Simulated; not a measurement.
Ga$_{2}$O$_{3}$:
```cif
data_Ga12O18
_chemical_formula_sum 'Ga12 O18'
_space_group_name_H-M_alt 'R-3c :H'
_space_group_IT_number 167
_space_group_name_Hall '-R 3 2"c'
_cell_length_a 5.00100
_cell_length_b 5.00100
_cell_length_c 13.44888
_cell_angle_alpha 90.000
_cell_angle_beta 90.000
_cell_angle_gamma 120.000
loop_
_atom_site_label
_atom_site_type_symbol
_atom_site_symmetry_multiplicity
_atom_site_Wyckoff_symbol
_atom_site_fract_x
_atom_site_fract_y
_atom_site_fract_z
_atom_site_occupancy
Ga1 Ga 12 c 0.00000 0.00000 0.14428 1
O1 O 18 e 0.30278 0.30278 0.75000 1
```
(The calculation used a cell of 10 atoms; values per cell refer to that cell.)

Relaxed with PBEsol.

Task: Decompose the optical modes at the zone centre into irreducible representations, and say which are infrared and Raman allowed.

Result: Point group -3m: Γ_opt = 2A1g + 2A1u + 3A2g + 2A2u + 5Eg + 4Eu. Infrared: A2u, Eu. Raman: A1g, Eg.

Task: Assign frequencies (DFPT, the unnamed program at the PBEsol level (PAW); without the LO–TO term).

Result: A2g 152, A1g 208, Eu 216, Eg 229, A2u 266, Eg 280, Eg 315, Eu 323, A1u 328, Eg 416, Eu 453, A2g 456, A2u 519, Eu 543, A1g 546, A1u 597, Eg 658, A2g 671 cm⁻¹.

Symmetry was held in the PBEsol relaxation; phonons on a q-mesh show no instability.

Potentials: the earlier of the program's two PAW sets. The files were generated under PBE; for other functionals the program regenerates the frozen cores, and for LDA and PBEsol the local potential too.
